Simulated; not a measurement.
An input:

Input:
```yaml
crystal:
  lattice:
    - [2.3295844439, 5.5487337785, 0.0]
    - [-2.3295844439, 5.5487337785, 0.0]
    - [-1.5489686024, 0.0, 3.2634452723]
  atoms:
    - { symbol: C, position: [0.7738189058, 0.8149100674, 0.4480219403] }
    - { symbol: C, position: [0.2261810942, 0.1850899326, 0.5519780597] }
    - { symbol: C, position: [0.8149100674, 0.7738189058, 0.0519780597] }
    - { symbol: C, position: [0.1850899326, 0.2261810942, 0.9480219403] }
    - { symbol: C, position: [0.0767445471, 0.5577891331, 0.8765471321] }
    - { symbol: C, position: [0.9232554529, 0.4422108669, 0.1234528679] }
    - { symbol: C, position: [0.5577891331, 0.0767445471, 0.6234528679] }
    - { symbol: C, position: [0.4422108669, 0.9232554529, 0.3765471321] }
kpoints:
  mp_grid: { grid: [7, 7, 9] }
  band_path:
    path:
      - [[0.0, 0.0, 0.0], [0.5, 0.5, 0.0], [0.5, 0.5, 0.5], [0.0, 0.0, 0.5], [0.0, 0.0, 0.0]]  # Γ-Y-M-A-Γ
      - [[0.0, 0.5, 0.5], [0.0, 0.0, 0.0], [0.0, 0.5, 0.0]]  # L_2-Γ-V_2
      - [VBM, CBM]
    npoints: 18
basis: { xc_grid: 2 }
hamiltonian:
  xc: pbe
  pseudopotentials: { paw: { folder: ./paw }, kind: paw }
scf:
  n_extra_bands: 16
  convergence: { dr2_threshold: 0.0000000001 }
  occupations: { method: fixed }
checkpoint: { write: static.run }
output:
  forces: true
  stress: true
  eigenvalues: true
  cutoff_correction: 700 eV
  dos:
    e_range: [-15.0, 12.0]
    de: 0.05
    nscf_kmesh: { grid: [11, 11, 13] }
    projected: { site_lists: { cell: [C] } }
```

Problem. How many symmetry operations and irreducible k-points will the run report?

Solution. 4 operations, 128 of 441 k-points.

Problem. With a cutoff of 420 eV, how many plane waves at Γ?

Solution. 1631.

It took very roughly 2.3 core-minutes on shared server cores.

Space group C2/c. The start of the workflow was typed in or built on a structure type; neither database checked (COD, Materials Project) lists it. It is not the phase usual at ambient conditions (space group No. 194, 227). The cell was relaxed with PBE under the symmetry of its start; whether a distortion lowers the energy is not shown. The volume moved by 147 % from the start of the relaxation.

Potentials: the earlier of the program's two PAW sets.

The program is a plane-wave DFT code.
